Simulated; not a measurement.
K2MgF4:
```
CELL_PARAMETERS angstrom
     -1.97950     1.97950     6.56457
      1.97950    -1.97950     6.56457
      1.97950     1.97950    -6.56457
ATOMIC_POSITIONS crystal
  K  0.64763 0.64763 0.00000
  K  0.35237 0.35237 0.00000
  Mg 0.00000 0.00000 0.00000
  F  0.50000 0.00000 0.50000
  F  0.00000 0.50000 0.50000
  F  0.84779 0.84779 0.00000
  F  0.15221 0.15221 0.00000
```

Relaxed with r²SCAN.

Task: Give charges and volumes of the independent atoms from Bader basins, DFT-r²SCAN with PAW potentials.

Result: 

| atom | Bader charge (e) | Bader volume (Å³) |
|---|---|---|
| K1 | +0.89 | 18.6 |
| Mg3 | +1.79 | 4.4 |
| F4 | -0.89 | 13.5 |
| F6 | -0.89 | 16.9 |

Space group I4/mmm. The workflow started from a Materials Project entry (that database holds measured and hypothetical structures alike); the Crystallography Open Database copy checked does not list it. Whether it is the stable phase at ambient conditions was not checked. The r²SCAN relaxation kept the symmetry of its start; its stability against distortions is not shown here.

Potentials: the later of the program's two PAW sets.
